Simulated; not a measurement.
Problem. LaOF in space group R-3m (No. 166; La on 6c, O on 6c, F on 6c) is relaxed with PBE in a plane-wave PAW code. What lattice parameters of the conventional cell result?

Solution. a = 4.066 Å, c = 20.376 Å.

Problem. Give the free coordinates with the occupied sites.

Solution. In one choice of origin and axes:

```
atom  site  symmetry       x       y       z
----  ----  --------  ------  ------  ------
La      6c        3m  0.0000  0.0000  0.2587
O       6c        3m  0.0000  0.0000  0.3767
F       6c        3m  0.0000  0.0000  0.1287
```

Problem. Is it a metal or does it have a gap at this level?

Solution. A gap of 4.24 eV.

The workflow started from a Materials Project entry (that database holds measured and hypothetical structures alike); the Crystallography Open Database files this formula in space group No. 166, but the cells were not matched. Whether it is the stable phase at ambient conditions was not checked. Symmetry was held in the PBE relaxation; its stability against distortions is not shown here. Spin–orbit coupling is left out wherever it is not named.

Potentials: the earlier of the program's two PAW sets.
